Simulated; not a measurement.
Rh:
```xyz
1
Lattice="0.0000 1.8901 1.8901 1.8901 0.0000 1.8901 1.8901 1.8901 0.0000" Properties=species:S:1:pos:R:3 pbc="T T T"
Rh     0.0000     0.0000     0.0000
```

Relaxed with PBEsol. Special points in fractions of this cell's reciprocal vectors: Γ (0.000, 0.000, 0.000); X (0.500, 0.000, 0.500); U (0.625, 0.250, 0.625); K (0.375, 0.375, 0.750); L (0.500, 0.500, 0.500); W (0.500, 0.250, 0.750).

Problem. List the band energies nearest the Fermi level at these points for PBEsol in a plane-wave PAW code.

Solution. In eV from the Fermi level; about four levels below and three above (degenerate sets whole), none deeper than 8.9 eV; … stands for higher levels left out; points with the same levels are listed once.

```tsv
k	below	above
Γ	-8.19 -3.20 -3.20 -3.20	…
X	-6.54 -6.16	0.57 1.01 1.01
U	-5.71 -4.94 -2.16 -0.72	0.38 …
L	-6.33 -3.28 -3.28	0.59 0.59 …
W	-5.20 -3.95 -3.95 -1.25	1.02 …
```

Space group Fm-3m (fcc (Cu type)). The PBEsol relaxation kept the symmetry of its start. No spin polarisation was allowed. Spin–orbit coupling is left out wherever it is not named.

Potentials: the earlier of the program's two PAW sets. The files were generated under PBE; for other functionals the program regenerates the frozen cores, and for LDA and PBEsol the local potential too.
